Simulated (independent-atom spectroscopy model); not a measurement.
**X-ray fluorescence of KTeF₅**

Material: KTeF₅, density 3.648 g/cm³ (from a DFT-relaxed cell). Calculated with the Sherman equation for a thick sample under monochromatic light: primary fluorescence only, ideal detector. Only a fixed set of main lines is modelled (Kα, Kβ; from Sc Lℓ, Lη, Lα, Lβ1-4,6,15, Lγ1-3; from Gd Mα and Mβ, which are rough), and Siegbahn partners within 80 eV are merged at their weighted mean. Lines under 1 keV or 0.3 % are left out.

Input settings:

```yaml
task: "xrf"
elements: ["K", "Te", "F"]
counts: [1, 1, 5]
density: 3.648   # g/cm^3
photon_energy: 17.479   # keV
incidence_angle: 45   # deg
take_off_angle: 45   # deg
```

Conditions: 17.479 keV photons, incidence 45°, take-off 45° from the surface.

```tsv
energy (keV)	assignment	relative intensity	depth (μm)
3.313	K Kα1,2	72.3	5.1
3.335	Te Lℓ	4.2	5.2
3.590	K Kβ1,3	10.2	6.2
3.606	Te Lη	2.2	6.3
3.768	Te Lα1,2	100.0	4.6
4.029	Te Lβ1	68.1	5.4
4.101	Te Lβ3,4	49.8	5.7
4.173	Te Lβ6	1.0	5.9
4.302	Te Lβ2,15	18.4	6.4
4.572	Te Lγ1	6.7	3.9
4.829	Te Lγ2,3	6.5	3.6
```

The depth is the 1/e sampling depth of each line in this geometry.

Task: How do the shares of the listed intensity compare with the atomic fractions?

Result: Te: 75.7 % of the intensity, 14.3 % of the atoms; K: 24.3 % of the intensity, 14.3 % of the atoms. Excitation, fluorescence yield and absorption in the matrix differ from line to line. No peak is listed for F (not excited, outside the range or under the cut).
